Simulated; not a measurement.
## Two-dimensional Re, first-principles data

Re:
```xyz
1
Lattice="2.5741 0.0000 0.0000 -1.2870 2.2292 0.0000 0.0000 0.0000 26.0000" Properties=species:S:1:pos:R:3 pbc="T T F"
Re     0.0000     0.0000    13.0000
```
Free-standing layer in the xy plane with vacuum along z and no interaction between images.

Method: plane-wave PAW PBE. Lattice and atoms are relaxed at this level; other levels are named.

Structure:

```
Item                                        Result
-------------------------------------  -----------
In-plane lattice                       a = 2.574 Å
Distance between the outermost nuclei       0.00 Å
```

Electronic structure:

```
Property                        Result
----------------------------  --------
Electronic character          metallic
Work function                  5.71 eV
Gap with spin–orbit coupling      none
```

Space group P6/mmm (flat triangular-type). The layer was typed in or built on a layer type; whether it exists free-standing was not checked. It is flat by the symmetry kept. The cell was relaxed with PBE under the symmetry of its start; whether a distortion lowers the energy is not shown. The workflow began spin-polarised and lost its moments. The cell computed is non-magnetic and holds one atom, so no antiferromagnetic order was within reach. Spin–orbit coupling is left out wherever it is not named.

Potentials: the later of the program's two PAW sets.
